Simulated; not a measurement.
Consider the following.

CdO (rock salt, Fm-3m), a = b = c = 4.706 Å, α = β = γ = 90.00°; the cell used has 2 atoms.

This is the r²SCAN-relaxed structure.

**Question.** All from r²SCAN (plane waves, PAW), unless another level is named. Predict the band gap.

**Answer.** 0.09 eV (indirect).

**Question.** Next, the formation energy from the elements (no fitted shifts)?

**Answer.** -1.24 eV/atom.

**Question.** Give the HSE06 gap on the r²SCAN cell.

**Answer.** 0.90 eV.

**Question.** Give the conduction-band minimum.

**Answer.** at Γ.

**Question.** Next, the weight of the valence-edge state by species (Voronoi cells)?

**Answer.** O 81 %, Cd 19 %.

Symmetry was held in the r²SCAN relaxation; phonons on a q-mesh show no instability. The volume moved by 20 % from the start of the relaxation. The references are the lowest solids computed at this level, not always the standard phases (solids in place of the gases). Scalar-relativistic: spin–orbit coupling is off unless named, which matters more the heavier the elements.

Potentials: the later of the program's two PAW sets.
